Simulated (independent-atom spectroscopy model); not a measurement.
X-ray reflectivity of ZrN / GaAs

Simulated: specular X-ray reflectivity by Parratt recursion with Névot-Croce roughness and Henke factors; no beam divergence or background; θ is the grazing angle of incidence, not 2θ. Photon energy 8047.8 eV; layers from the top.

```
layer  density (g/cm³)  thickness (nm)  roughness of its top (nm)
  ZrN             6.73            17.5                       0.19
 GaAs             5.32       substrate                       0.84
```

```csv
θ (°),log₁₀ R
0.1,-0.01
0.15,-0.02
0.2,-0.03
0.25,-0.04
0.3,-0.07
0.35,-0.23
0.4,-0.81
0.45,-1.44
0.5,-1.38
0.55,-1.64
0.6,-2.10
0.65,-2.21
0.7,-2.16
0.75,-2.30
0.8,-2.60
0.85,-2.80
0.9,-2.75
0.95,-2.76
1,-2.93
1.05,-3.16
1.1,-3.23
1.15,-3.20
1.2,-3.24
1.25,-3.39
1.3,-3.54
1.35,-3.58
1.4,-3.58
1.45,-3.64
1.5,-3.75
1.55,-3.86
1.6,-3.89
1.65,-3.91
1.7,-3.97
1.75,-4.06
1.8,-4.13
1.85,-4.17
1.9,-4.20
1.95,-4.25
2,-4.32
2.05,-4.38
2.1,-4.42
2.15,-4.46
2.2,-4.50
2.25,-4.56
2.3,-4.61
2.35,-4.65
2.4,-4.69
2.45,-4.73
2.5,-4.78
2.55,-4.83
```

The reflectivity stays below one half from 0.4° on. Away from its ends the grid shows 4 minima deeper than 0.02 in log₁₀ R, and log₁₀ R is -4.8 at 2.55°.
